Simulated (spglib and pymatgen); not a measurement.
InHO2 structure problem

```cif
data_H2In2O4
_chemical_formula_sum 'In2 H2 O4'
_space_group_name_H-M_alt 'Pnnm'
_space_group_IT_number 58
_space_group_name_Hall '-P 2 2n'
_cell_length_a 4.52393
_cell_length_b 5.28058
_cell_length_c 3.28851
_cell_angle_alpha 90.000
_cell_angle_beta 90.000
_cell_angle_gamma 90.000
loop_
_atom_site_label
_atom_site_type_symbol
_atom_site_symmetry_multiplicity
_atom_site_Wyckoff_symbol
_atom_site_fract_x
_atom_site_fract_y
_atom_site_fract_z
_atom_site_occupancy
In1 In 2 a 0.00000 0.00000 0.00000 1
H1 H 2 c 0.00000 0.50000 0.00000 1
O1 O 4 g 0.22034 0.36937 0.00000 1
```

Which lines does a powder of this crystal give with Fe Kα radiation (λ = 1.93735 Å)?

Simulated powder pattern, Fe Kα, λ = 1.93735 Å (kinematic, ideal powder, no thermal factors, no anomalous dispersion; the 30 strongest lines at most, above 1 %, up to 2θ = 90°):

```tsv
2θ (°)	d (Å)	I/Imax (%)	hkl
32.75	3.436	100	(110)
40.61	2.791	39	(011)
42.71	2.660	63	(101)
43.05	2.640	27	(020)
48.13	2.376	3.2	(111)
50.28	2.280	2.5	(120)
50.71	2.262	9.8	(200)
62.25	1.874	38	(121)
66.90	1.757	40	(211)
68.65	1.718	15	(220)
72.19	1.644	9.5	(002)
72.39	1.640	13	(130)
77.25	1.552	14	(031)
81.55	1.483	17	(112)
83.83	1.450	9.7	(310)
87.90	1.396	7.5	(022)
89.93	1.371	5.8	(301)
```

Structure: Materials Project mp-632711, relaxed with DFT. Analysis: spglib and pymatgen, 0.01 Å.
